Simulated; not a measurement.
A starting guess for LaHfNO2:

```
CELL_PARAMETERS angstrom
     -3.02180     3.03170     4.18970
      3.02180    -3.03170     4.18970
      3.02180     3.03170    -4.18970
ATOMIC_POSITIONS crystal
  La 0.99100 0.75000 0.74100
  La 0.50900 0.25000 0.75900
  Hf 0.25000 0.52027 0.27027
  Hf 0.75000 0.97973 0.22973
  N  0.96120 0.71120 0.25000
  N  0.53880 0.78880 0.75000
  O  0.42001 0.75000 0.17001
  O  0.07999 0.25000 0.32999
  O  0.95274 0.20274 0.75000
  O  0.54726 0.29726 0.25000
```

### Question
What pressure and largest force component does r²SCAN (plane waves, PAW) find here?

### Answer
-14.5 GPa and 0.64 eV/Å.

### Question
Cell and atoms are relaxed under the start's symmetry. What changes?

### Answer
The volume shrinks by 9.4 % and the energy changes by -103 meV/atom; space group I2_12_12_1. Structure at the end of this first relaxation, on a 6×6×6 k-mesh:
```
CELL_PARAMETERS angstrom
     -2.93183     2.92793     4.05170
      2.93183    -2.92793     4.05170
      2.93183     2.92793    -4.05170
ATOMIC_POSITIONS crystal
  La 0.98010 0.75000 0.73010
  La 0.51990 0.25000 0.76990
  Hf 0.25000 0.51558 0.26558
  Hf 0.75000 0.98442 0.23442
  N  0.93876 0.68876 0.25000
  N  0.56124 0.81124 0.75000
  O  0.39632 0.75000 0.14632
  O  0.10368 0.25000 0.35368
  O  0.94497 0.19497 0.75000
  O  0.55503 0.30503 0.25000
```

The start of the workflow was typed in or built on a structure type; neither database checked (COD, Materials Project) lists it. Whether it is the stable phase at ambient conditions was not checked. Symmetry was held in the r²SCAN relaxation; whether a distortion lowers the energy is not shown. No spin polarisation was allowed. Scalar-relativistic: spin–orbit coupling is off unless named, which matters more the heavier the elements.

Potentials: the earlier of the program's two PAW sets. The files were generated under PBE; for other functionals the program regenerates the frozen cores, and for LDA and PBEsol the local potential too.
